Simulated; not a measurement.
A run. Input:

Input:
```yaml
crystal:
  lattice:
    - [0.0, 2.7591053392, 2.7591053392]
    - [2.7591053392, 0.0, 2.7591053392]
    - [2.7591053392, 2.7591053392, 0.0]
  atoms:
    - { symbol: Os, position: [0.0, 0.0, 0.0] }
    - { symbol: Os, position: [0.25, 0.25, 0.25] }
kpoints:
  mp_grid: { grid: [13, 13, 13] }
  band_path:
    path:
      - [[0.0, 0.0, 0.0], [0.5, 0.0, 0.5], [0.625, 0.25, 0.625]]  # Γ-X-U
      - [[0.375, 0.375, 0.75], [0.0, 0.0, 0.0], [0.5, 0.5, 0.5], [0.5, 0.25, 0.75], [0.5, 0.0, 0.5]]  # K-Γ-L-W-X
    npoints: 18
hamiltonian:
  xc: r2scan
  pseudopotentials: { paw: { folder: ./paw }, kind: paw }
scf:
  n_extra_bands: 8
  convergence: { dr2_threshold: 0.0000000001 }
  occupations: { method: gaussian, width: 0.1 }
checkpoint: { write: metal.run }
output:
  forces: true
  stress: true
  eigenvalues: true
  cutoff_correction: 700 eV
  dos:
    e_range: [-15.0, 12.0]
    de: 0.05
    nscf_kmesh: { grid: [19, 19, 19] }
    projected: { site_lists: { cell: [Os] } }
```

Output (shortened):

```
Pseudopotential: Os, paw, valence charge 16
Functional definition: r2SCAN
Crystal: 2 atoms, lattice volume = 42.008 Å³
Basis set: ecut = 500 eV, 1067 PW (Γ), exchange–correlation on 120×120×120 points (64 copies of the dense FFT grid, shifted against one another)
Bands: 24, of which v1, the nominal top of the filled ones, is band 16 counted from 1 (15 counted from 0)
Symmetry: 48 space group operations
Space group: Fd-3m (ITA 227), of the structure as read, at distance tolerance 3.5e-5 Å
k-points: 84 of 2197
iter 1 solved again at ethr=1.96e-3 eV; its pass at ethr=3.10e-3 eV (dr2=6.26e-1 eV) is discarded
SCF iter   1: F=—  HF=-22794.970440 eV  |F-HF|=—  |Δ(HF+E_count)|=         —  Δρ=4.88e-2  dr2=6.35e-1  dr2_τ=8.00e-2  ethr=1.96e-3  ⟨swp⟩=1.2  Hψ=11543  notcnv=0
preconditioner: auto → Kerker (q_TF=auto, 2.607 Å⁻¹)
SCF iter   2: F=—  HF=-22795.046855 eV  |F-HF|=—  |Δ(HF+E_count)|=   7.64e-2  Δρ=3.19e-2  dr2=2.95e-1  dr2_τ=1.30e-2  ethr=1.96e-3  ⟨swp⟩=2.0  Hψ=2668  notcnv=0
SCF iter   3: F=—  HF=-22795.076714 eV  |F-HF|=—  |Δ(HF+E_count)|=   2.99e-2  Δρ=3.83e-3  dr2=7.45e-3  dr2_τ=5.75e-4  ethr=9.22e-4  ⟨swp⟩=3.1  Hψ=3367  notcnv=0
SCF iter   4: F=—  HF=-22795.080014 eV  |F-HF|=—  |Δ(HF+E_count)|=   3.30e-3  Δρ=1.30e-3  dr2=8.01e-4  dr2_τ=9.02e-5  ethr=2.33e-5  ⟨swp⟩=2.5  Hψ=3179  notcnv=0
SCF iter   5: F=—  HF=-22795.080548 eV  |F-HF|=—  |Δ(HF+E_count)|=   5.34e-4  Δρ=2.98e-4  dr2=3.88e-5  dr2_τ=2.93e-6  ethr=2.50e-6  ⟨swp⟩=2.2  Hψ=2616  notcnv=0
SCF iter   6: F=—  HF=-22795.080582 eV  |F-HF|=—  |Δ(HF+E_count)|=   3.46e-5  Δρ=6.07e-5  dr2=9.89e-7  dr2_τ=1.34e-7  ethr=1.21e-7  ⟨swp⟩=2.0  Hψ=2683  notcnv=0
SCF iter   7: F=—  HF=-22795.080588 eV  |F-HF|=—  |Δ(HF+E_count)|=   5.76e-6  Δρ=1.07e-5  dr2=2.08e-8  dr2_τ=6.00e-9  ethr=3.09e-9  ⟨swp⟩=2.0  Hψ=2687  notcnv=0
SCF iter   8: F=—  HF=-22795.080588 eV  |F-HF|=—  |Δ(HF+E_count)|=   5.35e-8  Δρ=1.16e-6  dr2=2.37e-10  dr2_τ=4.43e-11  ethr=6.49e-11  ⟨swp⟩=2.3  Hψ=2908  notcnv=0
SCF iter   9: F=-22795.080588 eV  HF=-22795.080588 eV  |F-HF|=1.09e-11  |Δ(HF+E_count)|=  5.09e-10  Δρ=1.64e-7  dr2=4.45e-12  dr2_τ=5.94e-13  ethr=1.00e-12  ⟨swp⟩=5.2  Hψ=6524  notcnv=0
SCF 1 converged in 9 iterations: F = -22795.080588 eV  dr2 = 4.45e-12
NSCF: frozen V_eff on 110 k-points
NSCF: frozen V_eff on 220 k-points
SCF converged after 9 iterations
Free energy (F): -22795.080588 eV
Harris-Foulkes:  -22795.080588 eV  (|F-HF|=1.09e-11)
Internal energy: -22795.073450 eV  (E = F + TS)
E sigma→0 (E₀):  -22795.077019 eV
Entropy (-TS):   -0.007138 eV (-3.569 meV/atom)
Estimated correction to a cutoff of 700 eV: -0.003732 eV
Fermi energy:    15.456374 eV
--- Per-component energies (eV) ---
  E_band       = -475.703718
  E_kinetic    = 979.579511
  E_local      = -3150.144049  (includes V_loc(G=0)·N_el)
  E_nonlocal   = 400.600613
  E_hartree    = 1159.698012
  E_xc         = -434.175791
  E_vxc        = -530.205477  (∫ρ·V_xc dr)
  E_paw        = -18151.339739  (= ΣΔE_a)
  E_vpaw       = -525.783616  (= ΣTr[D̂ρ^β])
  E_aug_tail   = 0.000484  (compensation charges beyond the density's cutoff)
  E_vtau       = 30.852834  (kinetic-family band-sum trace: ∫τ·v_τ [+ j·A + Jᵃ·Aᵃ] dr)
  E_ewald      = -3598.522161
  E_core_change = -0.770329  (= ΣΔE_core)
  E_smearing   = -0.007138  (= −TS)
  E_closure    = 0.000000  (closes the sum)
  Σ components = -22795.080588   (vs F -22795.080588, Δ=0.00e0)
  [band-id]    e_kinetic+e_local+e_nonlocal+2·e_hartree+e_vxc+e_vpaw+e_augmentation_tail+e_vtau = -475.703676   (vs E_band -475.703718, Δ=4.23e-5)
--- Forces (eV/Å), atoms counted from 1 ---
  atom   1  Os     0.00000000     0.00000000     0.00000000
  atom   2  Os     0.00000000     0.00000000     0.00000000
  max |Σ_I F_I| component: 4.63e-17 eV/Å
--- Stress (GPa, compression-positive) ---
       -0.000051       0.000000       0.000000
        0.000000      -0.000051       0.000000
        0.000000       0.000000      -0.000051
  P = ⅓ Tr σ = -0.0001 GPa (-0.001 kbar)
--- Band table (eV; the first three rows and the last of 84) ---
  k-point 0: bands = ["-72.8162", "-72.4676", "-31.9422", "-31.9422", "-31.9422", "-30.9672", "-30.9672", "-30.9672", "7.5279", "10.9748", "10.9748", "11.6622", "11.6622", "11.6622", "14.9398", "14.9398", "14.9398", "18.1955", "18.1955", "27.3584", "27.4638", …
  k-point 1: bands = ["-72.8125", "-72.4715", "-31.9487", "-31.9487", "-31.9406", "-30.9693", "-30.9603", "-30.9603", "7.6431", "10.9057", "10.9057", "11.6474", "11.7786", "11.7786", "14.8080", "14.9185", "14.9185", "18.1854", "18.1854", "26.9179", "27.4010", …
  k-point 2: bands = ["-72.8017", "-72.4825", "-31.9661", "-31.9661", "-31.9362", "-30.9754", "-30.9418", "-30.9418", "7.9762", "10.8056", "10.8056", "11.6089", "11.9899", "11.9899", "14.4696", "14.8916", "14.8916", "18.1473", "18.1473", "25.6101", "26.7819", …
  k-point 83: bands = ["-72.6587", "-72.6273", "-32.1563", "-32.1389", "-31.5214", "-31.4002", "-30.7611", "-30.7447", "10.1912", "10.2188", "11.4489", "11.5510", "12.9958", "13.2083", "13.3090", "13.8445", "18.0008", "18.1867", "18.4328", "18.7102", …
```

Cost: around 27 core-seconds (rough) on shared cores.

The start of the workflow was typed in or built on a structure type; neither database checked (COD, Materials Project) lists it. It is not the phase usual at ambient conditions (space group No. 194). The r²SCAN relaxation kept the symmetry of its start; whether a distortion lowers the energy is not shown. No spin polarisation was allowed. Scalar-relativistic: spin–orbit coupling is off unless named, which matters more the heavier the elements.

Potentials: the earlier of the program's two PAW sets. The files were generated under PBE; for other functionals the program regenerates the frozen cores, and for LDA and PBEsol the local potential too.

The program is a plane-wave DFT code.
